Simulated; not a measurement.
An input:

Input:
```yaml
crystal:
  lattice:
    - [-1.8295870529, 1.8295870529, 2.9026043123]
    - [1.8295870529, -1.8295870529, 2.9026043123]
    - [1.8295870529, 1.8295870529, -2.9026043123]
  atoms:
    - { symbol: Ge, position: [0.9937502538, 0.9937502538, 0.0] }
    - { symbol: As, position: [0.4202497462, 0.4202497462, 0.0] }
kpoints:
  mp_grid: { grid: [16, 16, 16] }
basis: { xc_grid: 2 }
hamiltonian:
  xc: lda
  pseudopotentials: { kind: paw }
scf:
  occupations: { method: gaussian, width: 0.05 }
relax:
  f_tol: 0.002
  max_steps: 60
  cell: { stress_tol: 0.015 }
output: { eigenvalues: true }
```

Problem. How many symmetry operations and irreducible k-points will the run report?

Solution. 8 operations, 349 of 4096 k-points.

Problem. With a cutoff of 420 eV, how many plane waves at Γ?

Solution. 765.

It took around 120 core-seconds (rough) on shared server cores.

Space group I4mm. The first step of the workflow began from a Materials Project structure, measured or hypothetical; the Crystallography Open Database copy checked does not list it. Its standing as an ambient phase is unchecked. The LDA relaxation kept the symmetry of its start; whether a distortion lowers the energy is not shown.

Potentials: the later of the program's two PAW sets.

The program is a plane-wave DFT code.
